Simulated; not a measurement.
According to DFT-PBEsol with PAW potentials, C in the trigonal phase (R-3m; C on 6c, C on 6c, C on 6c) relaxes to a = 2.503 Å, c = 18.637 Å. C on 6c has 4 nearest neighbours from 1.54 Å (tetrahedral); C on 6c has 4 nearest neighbours from 1.54 Å (tetrahedral); C on 6c has 4 nearest neighbours from 1.54 Å (tetrahedral).

The Kohn–Sham gap is 4.39 eV (indirect). HSE06 on the same cell gives 5.68 eV. The electron mass is 0.21, 0.95, 2.7 mₑ (principal values).

The bulk modulus is 450 GPa. The relaxed-ion elastic constants in GPa are C11 = 1200, C12 = 107, C13 = 34.3, C14 = 17.5, C33 = 1290, C44 = 474. The elastic constants imply a Debye temperature near 2240 K. Perturbation theory gives ε∞ = 5.74 (xx = yy), 6.00 (zz). The highest mode at Γ lies at 1308 cm⁻¹.

The start of the workflow was typed in or built on a structure type; the Crystallography Open Database files this formula in space group No. 166, but the cells were not matched. It is not the phase usual at ambient conditions (space group No. 194, 227). The PBEsol relaxation kept the symmetry of its start; its stability against distortions is not shown here.

Potentials: the earlier of the program's two PAW sets. The files were generated under PBE; for other functionals the program regenerates the frozen cores, and for LDA and PBEsol the local potential too.
